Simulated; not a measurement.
Fe₂Si:
```
Fe2Si
1.0
    2.79425     0.00000     0.00000
    0.00000     2.79425     0.00000
    0.00000     0.00000     8.23339
Fe Si
4 2
Direct
  0.00000   0.00000   0.82650
  0.00000   0.00000   0.17350
  0.00000   0.00000   0.50000
  0.50000   0.50000   0.00000
  0.50000   0.50000   0.33470
  0.50000   0.50000   0.66530
```
The run started spin-polarised and ended in a ferrimagnetic state.

Relaxed with r²SCAN.

Task: Map the electron localisation function on the plane through (0.000, 0.000, 0.827) spanned by u = [0, 0, 1] and v = [1, 1, 0] in lattice vectors, from r²SCAN (plane waves, PAW).

Result: x is the fraction of u, y of v (the angle between them is 90°; rows are the nearest grid lines); atoms in the plane: Fe at (0.00, 0.00), Fe at (0.35, 0.00), Fe at (0.67, 0.00), Fe at (0.17, 0.50), Si at (0.51, 0.50), Si at (0.84, 0.50).
```
|9963002320037999620020036999620022003699|
|9863002320036898520020036898520032003689|
|7642013320025676420131025676420133102467|
|4321023331013443211242113444311344211244|
|1111122222111111113454211111113455421111|
|0011110001111001245666531101235666653210|
|2221111111112223566656654222456655666432|
|3210134442101245665434565434565433466653|
|4200256764200246663101455445553100146654|
|4100368986300246652110245545542012125654|
|4100379996300146641140145545541045114654|
|4100368986300246652110245545542012125654|
|4200256764200246663101455445553100146654|
|3210134442101245665434565434565433466653|
|2221111111112223566656654222456655666432|
|0011110001111001245666531101235666653210|
|1111122222111111113454211111113455421111|
|4321023331013443211242113444311344211244|
|7642013320025676420131025676420133102467|
|9863002320036898520020036898520032003689|
|9963002320037999620020036999620022003699|
```
Scale: ten equal steps from 0.101 (start of '0') to 0.895 (end of '9'), in the order '0123456789'; x runs from 0.000 to 1.00, y from 0.000 (bottom) to 1.00 (top).

The density is the valence pseudo-density with augmentation charge, so density and ELF within about 1 Å of a nucleus are not all-electron values.

Space group P4/mmm. The first step of the workflow began from a Materials Project structure, measured or hypothetical; the Crystallography Open Database copy checked does not list it. Whether it is the stable phase at ambient conditions was not checked. The cell was relaxed with r²SCAN under the symmetry of its start, as lowered by the spin order; whether a distortion lowers the energy is not shown. Spin order of the final state: ferrimagnetic, chosen from 3 collinear starts compared on coarse meshes (ties went to the first, and starts can fall back to one state), not a proven ground state. Other orbital occupations within this spin state were not tried. For itinerant 3d metals, meta-GGAs of the SCAN family and hybrids are commonly reported to give too large moments.

Potentials: the later of the program's two PAW sets.
